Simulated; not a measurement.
CaO (rock salt)

```
CaO
1.0
    0.00000     2.35390     2.35390
    2.35390     0.00000     2.35390
    2.35390     2.35390     0.00000
Ca O
1 1
Cartesian
  0.00000   0.00000   0.00000
  2.35390   2.35390   2.35390
```

The slice is a {100} plane (indices of the conventional cell) through the point (0.500, 0.500, 0.500) (fractional), spanned by u = [100] and v = [0 1 -1] in vectors of this cell: u (3.33 Å) and v (3.33 Å, at 90° to u). It covers one period; positions are fractions (u, v).

Method: LDA (plane waves to 420 eV, PAW, scalar-relativistic). k mesh 12×12×12. Inside the PAW spheres the values are not all-electron values, and peaks at nuclei hang on which shells count as valence. CaO was relaxed with its symmetry unable to fall. The relaxation of CaO began in Cmce and ended in this group.

Problem. What is the valence density on the shortest Ca–O line in this plane (2.35 Å), at its midpoint?

Solution. 0.29 e/Å³.

Problem. What is the ELF at the midpoint of the shortest Ca–O line in this plane (2.35 Å)?

Solution. 0.10.

Problem. Sketch the electrostatic potential energy of an electron, from the cell's mean on this plane as a map.

Solution. 
```
|xxxxxxxxx99988888999xxxxxxxx|
|xxxxxxxxx99877777899xxxxxxxx|
|xxxxxxxx8877665667788xxxxxxx|
|xxxxxxxx8765443445678xxxxxxx|
|xxxxxxx765421000124567xxxxxx|
|xxxxxx764300xxxxx003467xxxxx|
|xxxxx76420xxxxxxxxx02467xxxx|
|xxx886420xxxxxxxxxxx024688xx|
|99987530xxxxxxxxxxxxx0357899|
|9987640xxxxxxxxxxxxxxx046789|
|9987520xxxxxxxxxxxxxxx025789|
|887641xxxxxxxxxxxxxxxxx14678|
|887640xxxxxxxxxxxxxxxxx04678|
|887530xxxxxxxxxxxxxxxxx03578|
|887640xxxxxxxxxxxxxxxxx04678|
|887641xxxxxxxxxxxxxxxxx14678|
|9987520xxxxxxxxxxxxxxx025789|
|9987640xxxxxxxxxxxxxxx046789|
|99987530xxxxxxxxxxxxx0357899|
|xxx886420xxxxxxxxxxx024688xx|
|xxxxx76420xxxxxxxxx02467xxxx|
|xxxxxx764300xxxxx003467xxxxx|
|xxxxxxx765421000124567xxxxxx|
|xxxxxxxx8765443445678xxxxxxx|
|xxxxxxxx8877665667788xxxxxxx|
|xxxxxxxxx99877777899xxxxxxxx|
|xxxxxxxxx99988888999xxxxxxxx|
|xxxxxxxxx99988888999xxxxxxxx|
```
Scale: ten equal steps from 0.00 (start of '0') to 8.28 (end of '9'), in the order '0123456789'. Values: electrostatic potential energy of an electron, from the cell's mean, in eV. The map has 28 points along u (one character each, u = 0 at the left) and 28 along v (v = 0 in the bottom row). Points within 1 Å of a nucleus are blanked (x), as the pseudised field means little there. Values under 0 eV are set to 0. The zero, the cell's mean, hangs on the PAW cores.
